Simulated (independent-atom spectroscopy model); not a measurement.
Calculated: specular X-ray reflectivity by Parratt recursion with Névot-Croce roughness and Henke factors; no beam divergence or background; θ is the grazing angle of incidence, not 2θ. Photon energy 6930.3 eV (λ = 1.7890 Å).

Question: A film of SiO₂ lies on MgO (density 3.58 g/cm³, roughness 0.19 nm). What thickness, density and surface roughness give this curve?

(θ (°), log₁₀ R): (0.100, -0.01), (0.150, -0.01), (0.200, -0.02), (0.250, -0.04), (0.300, -0.15), (0.350, -1.00), (0.400, -1.25), (0.450, -1.67), (0.500, -2.43), (0.550, -4.93), (0.600, -2.79), (0.650, -2.53), (0.700, -2.58), (0.750, -2.87), (0.800, -3.47), (0.850, -6.29), (0.900, -3.80), (0.950, -3.42), (1.000, -3.37), (1.050, -3.55), (1.100, -3.99), (1.150, -5.00), (1.200, -4.73), (1.250, -4.16), (1.300, -4.02), (1.350, -4.09), (1.400, -4.37), (1.450, -4.92), (1.500, -5.26), (1.550, -4.81), (1.600, -4.59), (1.650, -4.58), (1.700, -4.73), (1.750, -5.04), (1.800, -5.36), (1.850, -5.28), (1.900, -5.08), (1.950, -5.02), (2.000, -5.08), (2.050, -5.26), (2.100, -5.46), (2.150, -5.54), (2.200, -5.47), (2.250, -5.40), (2.300, -5.42), (2.350, -5.51), (2.400, -5.64), (2.450, -5.73), (2.500, -5.74), (2.550, -5.72)

Answer: The curve was made with thickness 15.7 nm, density 2.1 g/cm³ and roughness 0.81 nm. In a fit the fringe spacing fixes the thickness, the fringe contrast the density (the film is lighter than the substrate, whose critical angle can dominate), and the decay at high angle the roughness. Three successive clear minima on this grid, from 1.8° to 2.5°, give λ/(2Δsin θ) ≈ 15 nm without a refraction correction.
